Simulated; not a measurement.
# Calculated with an electronic-structure code: LiTaO2, single run

Run with:

```bash
dft run input.yaml --threads 1 --pin off --max-ram 2560MiB --backend cpu --events-out ev --progress --plain --runs-dir out
```

Input:

```yaml
crystal:
  lattice:
    - [3.012889, 0.0, 0.0]
    - [-1.506445, 2.609239, 0.0]
    - [0.0, -1.739489, 4.995902]
  atoms:
    - { symbol: O, position: [0.2416, 0.4832, 0.7248] }
    - { symbol: O, position: [0.7584, 0.5168, 0.2752] }
    - { symbol: Li, position: [0.0, 0.0, 0.0] }
    - { symbol: Ta, position: [0.5, 0.0, 0.5] }
  symmetry: { tolerance: 0.0003 }
kpoints:
  mp_grid: { grid: [7, 7, 7], shift: [0, 0, 0] }
magnetization:
  spin_polarized: false
scf:
  occupations: { method: fermi_dirac }
  convergence: { dr2_threshold: 0.0001 }
hamiltonian:
  pseudopotentials: { kind: paw }
  xc: pbesol
basis:
  ecutwfc: 420
output:
  forces: true
  stress: true
  eigenvalues: true
  write_density: true
  write_potential: true
  elf: true
  volumetric_format: npy
```

Origin of the cell: a known structure type with other elements, at an estimated volume, so it need not be a known compound.

The smearing width isn't typed, so it takes its default of 0.1 eV.

Output (shortened):

```
Warning: crystal.lattice misses the space group found at crystal.symmetry.tolerance 3.0e-4 in a digit that the deck types, which is why this is a warning: making the lattice exact moves one o […]
Warning: scf.convergence.dr2_threshold = 1e-4 eV is looser than this run's default, which is 1e-7 eV or tighter. The error in the forces grows as the threshold's square root, so leave the key […]
Warning: output.stress: scf.convergence.dr2_threshold = 1e-4 eV is looser than the 4e-10 eV advised for a printed stress (1e-10 eV for each atom of the cell: 4). What an SCF threshold leaves […]
Pseudopotentials: kind: paw
Pseudopotential: O, paw, valence charge 6, recommended cutoff 420 eV (normal), O.paw
Pseudopotential: Li, paw, valence charge 3, recommended cutoff 420 eV (normal), Li.paw
Pseudopotential: Ta, paw, valence charge 13, recommended cutoff 420 eV (normal), Ta.paw
Functional definition: PBEsol
  exchange = pbesol_x
  correlation = pbesol_c
Crystal: 4 atoms, lattice volume = 39.275 Å³
Basis set: ecut = 420 eV, 749 PW (Γ), exchange–correlation on 48×48×72 points (8 copies of the dense FFT grid, shifted against one another)
Bands: 18, of which v1, the nominal top of the filled ones, is band 14 counted from 1 (13 counted from 0)
Symmetry: 12 space group operations
[… 10 lines left out …]
Initial density: superposition of atomic densities (neutral atoms: chi_scale 0, normalization atom), corrected by the library's trained network
Functional: x = pbesol(κ = 0.804, μ = 0.123457), c = pbesol(β = 0.046)
SCF iter   1: F=—  HF=-11134.189451 eV  Δρ=1.57e-2  dr2=7.82e-2
SCF iter   2: F=—  HF=-11134.169858 eV  Δρ=3.27e-3  dr2=2.75e-3
SCF iter   3: F=—  HF=-11134.169354 eV  Δρ=1.69e-3  dr2=1.09e-3
SCF iter   4: F=—  HF=-11134.169124 eV  Δρ=3.16e-4  dr2=1.01e-4
SCF iter   5: F=-11134.169093 eV  HF=-11134.169097 eV  Δρ=1.15e-4  dr2=8.23e-6
SCF iter   6: F=-11134.169095 eV  HF=-11134.169096 eV  Δρ=2.97e-5  dr2=6.19e-7
SCF 1 converged in 6 iterations: F = -11134.169095 eV  dr2 = 6.19e-7
SCF converged after 6 iterations
Free energy (F): -11134.169095 eV
Harris-Foulkes:  -11134.169096 eV  (|F-HF|=2.73e-7)
Internal energy: -11134.131291 eV  (E = F + TS)
E sigma→0 (E₀):  -11134.150193 eV
Entropy (-TS):   -0.037805 eV (-9.451 meV/atom)
[… 17 lines left out …]
--- Forces (eV/Å), atoms counted from 1 ---
  atom   1  O     -0.000000     0.000001     3.165523
  atom   2  O      0.000000    -0.000001    -3.165523
  atom   3  Li     0.000000     0.000000     0.000000
  atom   4  Ta    -0.000000    -0.000000     0.000000
  max |Σ_I F_I| component: 8.88e-16 eV/Å
--- Stress (GPa, compression-positive) ---
        6.207400      -0.000000      -0.000001
       -0.000000       6.207400       0.000006
       -0.000001       0.000006      23.362073
  P = ⅓ Tr σ = 11.9256 GPa (119.256 kbar)
```

Caveats: no moments, though an odd count or open d shells may carry them; no spin-orbit coupling, though heavy elements are present; settings drawn outside the advised range, so the result may not be the system's; the SCF threshold is loose for forces; the SCF threshold is looser than advised for a stress; the k mesh is coarse if the cell is a metal.

The run took 5.2 s of wall time on 1 CPU thread(s) of a shared host, from the program's own first density.
